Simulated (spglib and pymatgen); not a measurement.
## Si₂Mo in P6₂22

```cif
data_Mo3Si6
_chemical_formula_sum 'Si6 Mo3'
_space_group_name_H-M_alt 'P6222'
_space_group_IT_number 180
_space_group_name_Hall 'P 62 2 (0 0 4)'
_cell_length_a 4.58547
_cell_length_b 4.58547
_cell_length_c 6.57976
_cell_angle_alpha 90.000
_cell_angle_beta 90.000
_cell_angle_gamma 120.000
loop_
_atom_site_label
_atom_site_type_symbol
_atom_site_symmetry_multiplicity
_atom_site_Wyckoff_symbol
_atom_site_fract_x
_atom_site_fract_y
_atom_site_fract_z
_atom_site_occupancy
Si1 Si 6 j 0.32774 0.16387 0.16667 1
Mo1 Mo 3 d 0.50000 0.00000 0.50000 1
```

How many optical modes are there at Γ, of which symmetry, and which show in IR and Raman spectra?

Point group 622, 9 atoms in the primitive cell, 27 modes. Γ = A1 + 3A2 + 3B1 + 2B2 + 5E1 + 4E2. Acoustic: A2 + E1. IR active: 2A2 + 4E1. Raman active: A1 + 4E1 + 4E2. Silent: 3B1 + 2B2. (Labels as in phonopy's character tables, standard setting.)

State what symmetry allows for the dielectric, piezoelectric and elastic tensors.


```
Item                                                                                   Result
------------------------  -------------------------------------------------------------------
Point group                                                                               622
Centre of inversion                                                                        no
Chiral (Sohncke) group                                                                    yes
Spontaneous polarisation                                                            forbidden
Dielectric tensor                                       2 independent; non-zero ε11, ε22, ε33
Piezoelectric tensor                                         1 independent; non-zero d14, d25
Elastic tensor            5 independent; non-zero C11, C12, C13, C22, C23, C33, C44, C55, C66
```

(Cartesian frame: a along x, b in the xy plane; Voigt indices.)

Coordinates from mp-8938 of the Materials Project (computed, not measured). By spglib and pymatgen, symprec 0.01 Å.
